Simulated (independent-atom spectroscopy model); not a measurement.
X-ray reflectivity of TiO₂ / Sn / NbN / GaN

Calculated: specular X-ray reflectivity by Parratt recursion with Névot-Croce roughness and Henke factors; no beam divergence or background; θ is the grazing angle of incidence, not 2θ. Photon energy 8047.8 eV; layers from the top.

| layer | density (g/cm³) | thickness (nm) | roughness of its top (nm) |
| --- | --- | --- | --- |
| TiO₂ | 4.18 | 2.02 | 0.67 |
| Sn | 6.5 | 1.92 | 0.15 |
| NbN | 7.41 | 9.29 | 0.64 |
| GaN | 6.15 | substrate | 0.87 |

```
θ (°)  log₁₀ R
  0.1    -0.02
 0.15    -0.03
  0.2    -0.04
 0.25    -0.06
  0.3    -0.09
 0.35    -0.27
  0.4    -0.66
 0.45    -1.28
  0.5    -2.12
 0.55    -2.43
  0.6    -2.38
 0.65    -2.54
  0.7    -2.94
 0.75    -3.58
  0.8    -3.76
 0.85    -3.47
  0.9    -3.42
 0.95    -3.56
    1    -3.87
 1.05    -4.30
  1.1    -4.52
 1.15    -4.43
  1.2    -4.42
 1.25    -4.60
  1.3    -5.02
 1.35    -5.95
  1.4    -6.08
 1.45    -5.42
  1.5    -5.24
 1.55    -5.25
  1.6    -5.27
 1.65    -5.21
  1.7    -5.09
 1.75    -5.00
  1.8    -4.96
 1.85    -4.97
  1.9    -5.02
 1.95    -5.07
    2    -5.12
 2.05    -5.16
  2.1    -5.20
 2.15    -5.24
  2.2    -5.30
 2.25    -5.38
  2.3    -5.46
 2.35    -5.53
  2.4    -5.61
 2.45    -5.68
  2.5    -5.74
 2.55    -5.81
```

The reflectivity stays below one half from 0.4° on. Away from its ends the grid shows 5 minima deeper than 0.02 in log₁₀ R, and log₁₀ R is -5.8 at 2.55°.
